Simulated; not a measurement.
FeBiO$_{3}$:
```
CELL_PARAMETERS angstrom
      5.13609     0.00000     0.00000
      0.00000     5.13609     0.00000
      0.00000     0.00000     4.68487
ATOMIC_POSITIONS crystal
  Fe 0.00000 0.00000 0.47213
  Fe 0.50000 0.50000 0.47213
  Bi 0.00000 0.50000 0.03482
  Bi 0.50000 0.00000 0.03482
  O  0.50000 0.50000 0.86314
  O  0.00000 0.00000 0.86314
  O  0.25000 0.75000 0.33596
  O  0.25000 0.25000 0.33596
  O  0.75000 0.25000 0.33596
  O  0.75000 0.75000 0.33596
```
The run started spin-polarised and ended antiferromagnetic, with opposite moments on the two Fe atoms.

Relaxed with LDA.

Problem. Map the valence electron density (e/Å³), cut off at 4 on the plane through (0.000, 0.000, 0.472) spanned by u = [1, 0, 0] and v = [0, 0, 1] in lattice vectors, from plane-wave PAW LDA.

Solution. x is the fraction of u, y of v (the angle between them is 90°; rows are the nearest grid lines); atoms in the plane: Fe at (0.00, 0.00), Bi at (0.50, 0.56), O at (0.00, 0.39).
```
|@@@@:                 :@@@@|
|@@@%:                 :%@@@|
|@@@=.                 .=@@@|
|@#=.                   .=#@|
|:..                     ..:|
|            ...            |
|          .:---:.          |
|         .:+%%%+:.         |
|        .:*@@@@@*:.        |
|        .-%@@@@@%-.        |
|...     .=@@@@@@@=.     ...|
|=-:.    .-%@@@@@%-.    .:-=|
|@@+:.   .:*@@@@@*:.   .:+@@|
|@@@=.    .-*%@%*-.    .=@@@|
|@@@=.    ..:-=-:..    .=@@@|
|@@@=.      .....      .=@@@|
|@@+:.                 .:+@@|
|+=:.                   .:=+|
|::..                   ..::|
|::.                     .::|
|@#=.                   .=#@|
|@@@=.                 .=@@@|
|@@@%:                 :%@@@|
|@@@@:                 :@@@@|
```
Scale: ten equal steps from 0.023 (start of ' ') to 4.00 (end of '@'), in the order ' .:-=+*#%@'; x runs from 0.000 to 1.00, y from 0.000 (bottom) to 1.00 (top).

The density is the valence pseudo-density with augmentation charge, so density and ELF within about 1 Å of a nucleus are not all-electron values.

Space group P4mm. The first step of the workflow began from a Materials Project structure, measured or hypothetical; the Crystallography Open Database copy checked does not list it. It is not the phase usual at ambient conditions (space group No. 161). The cell was relaxed with LDA under the symmetry of its start, as lowered by the spin order; whether a distortion lowers the energy is not shown. Magnetic state: antiferromagnetic, chosen from 5 collinear starts compared on coarse meshes (ties went to the first, and starts can fall back to one state), not a proven ground state. No Hubbard U is applied. No dispersion correction is applied. Spin–orbit coupling is left out wherever it is not named.

Potentials: the later of the program's two PAW sets.
